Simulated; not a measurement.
BaHfO₃ (cubic perovskite)

```
CELL_PARAMETERS angstrom
      4.20624     0.00000     0.00000
      0.00000     4.20624     0.00000
      0.00000     0.00000     4.20624
ATOMIC_POSITIONS crystal
  Ba 0.50000 0.50000 0.50000
  Hf 0.00000 0.00000 0.00000
  O  0.00000 0.50000 0.00000
  O  0.50000 0.00000 0.00000
  O  0.00000 0.00000 0.50000
```

The slice is a {210} plane (indices of the conventional cell) through the point (0.500, 0.000, 0.000) (fractional), spanned by u = [100] and v = [021] in vectors of this cell: u (4.21 Å) and v (9.41 Å, at 90° to u). It covers one period; positions are fractions (u, v).

Level of theory: PBE (plane waves to 420 eV, PAW, scalar-relativistic). k mesh 8×8×8. These are valence fields of a PAW run, semicore shells included where kept as valence: close to a nucleus they are smooth pseudo fields. BaHfO3 is run without spin polarisation. BaHfO3 was relaxed with its symmetry unable to fall. Spin-orbit coupling is left out, though Hf is heavy. The relaxation of BaHfO3 began in P4mm and ended in this group.

Around which element is the density of the highest valence band (whole band, smooth part) largest on this plane?

O. Mean over a disc round each atom, of radius 0.45 times the shortest bond: O 0.123, Hf 0.005 e/Å³.

Around which element is the density of the lowest conduction band (whole band as if filled, smooth part) largest on this plane?

Hf. Mean over a disc round each atom, of radius 0.45 times the shortest bond: Hf 0.114, O 0.024 e/Å³.

Sketch the valence electron density on this plane as a map.


| v \ u | 0.00 | 0.15 | 0.31 | 0.46 | 0.62 | 0.77 | 0.92 |
|---|---|---|---|---|---|---|---|
| 0.93 | 0.1 | -0.3 | -0.3 | 0.7 | 0.3 | -0.6 | 0.0 |
| 0.86 | -1.0 | -1.1 | -0.9 | -0.5 | -0.7 | -1.1 | -1.0 |
| 0.79 | -0.5 | -0.8 | -0.8 | -0.4 | -0.6 | -0.9 | -0.6 |
| 0.71 | 0.0 | -0.3 | -1.0 | -0.9 | -1.0 | -0.7 | -0.1 |
| 0.64 | -0.2 | -0.5 | -1.1 | -1.0 | -1.1 | -0.9 | -0.3 |
| 0.57 | -1.0 | -1.1 | -0.6 | 0.1 | -0.2 | -0.9 | -1.1 |
| 0.50 | -1.6 | -1.2 | -0.2 | 0.9 | 0.5 | -0.7 | -1.5 |
| 0.43 | -1.0 | -1.1 | -0.6 | 0.1 | -0.2 | -0.9 | -1.1 |
| 0.36 | -0.2 | -0.5 | -1.1 | -1.0 | -1.1 | -0.9 | -0.3 |
| 0.29 | 0.0 | -0.3 | -1.0 | -0.9 | -1.0 | -0.7 | -0.1 |
| 0.21 | -0.5 | -0.8 | -0.8 | -0.4 | -0.6 | -0.9 | -0.6 |
| 0.14 | -1.0 | -1.1 | -0.9 | -0.5 | -0.7 | -1.1 | -1.0 |
| 0.07 | 0.1 | -0.3 | -0.3 | 0.7 | 0.3 | -0.6 | 0.0 |
| 0.00 | 0.9 | 0.2 | 0.4 | 1.5 | 1.1 | -0.2 | 0.7 |

Values: log₁₀ of the valence density in e/Å³. The scale is logarithmic, as a density can span decades between atoms and voids.
